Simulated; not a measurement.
# La3Zr and its competing phases

The calculation used DFT PBE, scalar-relativistic, plane waves, PAW. All cells share a 420 eV cutoff and Γ-centred k meshes spaced at most about 0.3 Å⁻¹ (about 0.25 or finer for metals, 2π included). Spin is collinear.

Formation energies are uncorrected and refer to the elements' standard structures at the same level.

All energies are static (0 K, no zero-point motion). Another magnetic order may lie lower.

The only competitors are the elements: no database compound of this system was among the rivals.

The candidate was reached from: random cell.

```cif
data_structure
_symmetry_space_group_name_H-M 'Fm-3m'
_symmetry_Int_Tables_number 225
_cell_length_a 8.0342
_cell_length_b 8.0342
_cell_length_c 8.0342
_cell_angle_alpha 90.000
_cell_angle_beta 90.000
_cell_angle_gamma 90.000
_cell_volume 518.60
loop_
_atom_site_label
_atom_site_type_symbol
_atom_site_symmetry_multiplicity
_atom_site_Wyckoff_symbol
_atom_site_fract_x
_atom_site_fract_y
_atom_site_fract_z
_atom_site_occupancy
La1 La 8 c 0.25000 0.75000 0.75000 1
La2 La 4 b 0.50000 0.00000 0.00000 1
Zr1 Zr 4 a 0.00000 0.00000 0.00000 1
```

Problem. Is it stable, and against what?

Solution. Not stable. Its formation energy is 0.246 eV/atom. The lowest competing mixture at this composition is this:

| phase | space group | source | share of atoms | ΔE_f (eV/atom) |
| --- | --- | --- | --- | --- |
| La | - | element | 0.7500 | 0.000 |
| Zr | - | element | 0.2500 | -0.0009 |

The lowest database cell of Zr (-0.0009) lies slightly below the reference, hence the non-zero entry.

The mixture lies at 0.000 eV/atom, and the candidate lies 0.25 eV/atom above it. The candidate matches no cell in the subsets of the Crystallography Open Database and the Materials Project at hand. A phase this far over the hull is unlikely to be made. It has the BiF3 (D0_3) type. It carries parallel moments up to 0.4 μB.
